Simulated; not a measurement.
This run works on a generated trial structure, not on a known crystal.

Input and command of a plane-wave DFT calculation:

```yaml
crystal:
  lattice:
    - [1.2333869936, 0.7120963128, 4.3881453448]
    - [-1.2333869936, 0.7120963128, 4.3881453448]
    - [0.0, -1.4241926255, 4.3881453448]
  atoms:
    - { symbol: Li, position: [0.5, 0.5, 0.5] }
    - { symbol: Co, position: [0.0, 0.0, 0.0] }
basis:
  ecutwfc: 420
kpoints:
  mp_grid: { grid: [24, 24, 24] }
hamiltonian:
  xc: pbe
scf:
  occupations: { method: gaussian, width: 0.1 }
output:
  forces: true
  stress: true
  eigenvalues: true
relax:
  adjacent_minimum: "off"
  f_tol: 0.01
  max_steps: 40
  cell: { stress_tol: 0.05 }
```

```bash
dft run input.yaml --threads 1 --pin off --max-ram 2560MiB --backend cpu --events-out ev --progress --plain --runs-dir out
```

Processor: Arm Neoverse V1, 1 thread, on a host shared with other jobs.

**Question.** Estimate time, memory and problem size.

**Answer.** About 2.2 min, peak memory 0.7 GiB. It solves 14 bands at 1313 k points (after reduction by symmetry) with about 429 plane waves (on the last cell), in 30 SCF iterations over 5 ionic steps.
